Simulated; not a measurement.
According to the unnamed program at the r²SCAN level (PAW), P in the simple cubic structure (Pm-3m) relaxes to a = 2.433 Å. P has 6 nearest neighbours from 2.43 Å (octahedral).

Electronic character: metallic (no gap).

An equation-of-state fit gives a bulk modulus of 122 GPa. The relaxed-ion elastic constants in GPa are C11 = 288, C12 = 33.6, C44 = 82.5. The elastic constants imply a Debye temperature near 707 K. The phonon dispersion is stable (no imaginary branch).

This is a known high-pressure phase of the composition, computed here at zero pressure and temperature. The cell was relaxed with r²SCAN under the symmetry of its start. As this level gives no gap, shear constants depend on the k-mesh and smearing (Fermi–Dirac, 0.1 eV here). As this level gives no gap, phonon frequencies hold no LO–TO term and depend on the k-mesh and smearing (Fermi–Dirac, 0.1 eV here). On the denser mesh and wider smearing of the elastic run this cell carries a stress of 0.4 GPa.

Potentials: the later of the program's two PAW sets.
